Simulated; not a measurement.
The relaxed structure here is a generated cell of ScAg: the first start was made by a random draw of sites in a space group, and the end was not matched to a known phase here, so it may be hypothetical.

A relaxed structure of ScAg. Calculation: PBE (plane waves to 420 eV, PAW, scalar-relativistic).

```
CELL_PARAMETERS angstrom
     -3.14745     3.14745     4.78989
      3.14745    -3.14745     4.78989
      3.14745     3.14745    -4.78989
ATOMIC_POSITIONS crystal
  Ag 0.00000 0.29138 0.29138
  Ag 0.00000 0.70862 0.70862
  Ag 0.70862 0.00000 0.70862
  Ag 0.29138 0.00000 0.29138
  Sc 0.75000 0.25000 0.50000
  Sc 0.67288 0.67288 0.00000
  Sc 0.32712 0.32712 0.00000
  Sc 0.25000 0.75000 0.50000
```

Determine the symmetry and give the standard cell with its independent sites.

Space group I4/mmm (No. 139); a = 6.295 Å, b = 6.295 Å, c = 9.580 Å, α = 90.00°, β = 90.00°, γ = 90.00°

```
atom  site  symmetry       x       y       z
----  ----  --------  ------  ------  ------
Ag      8i      m2m.  0.0000  0.2914  0.0000
Sc      4d      -4m2  0.0000  0.5000  0.2500
Sc      4e       4mm  0.0000  0.0000  0.3271
```

Give the shortest distances between elements (the closest pairs, up to four, under 3.6 Å).

Ag–Ag 2.59 Å; Ag–Sc 2.73 Å; Sc–Sc 3.23 Å.

```json
{
 "volume_per_atom": "23.73 Å³",
 "density": "5.35 g/cm³",
 "band_gap": "no gap (metallic)",
 "Density of states at the Fermi level": "about 1.5 states/eV/atom (0.05 eV Fermi–Dirac broadening, 11×11×11 k-mesh)"
}
```

The run was not spin-polarised, so magnetism was not tested.

The run could not lose the symmetry of its start, so the end can be a saddle point.
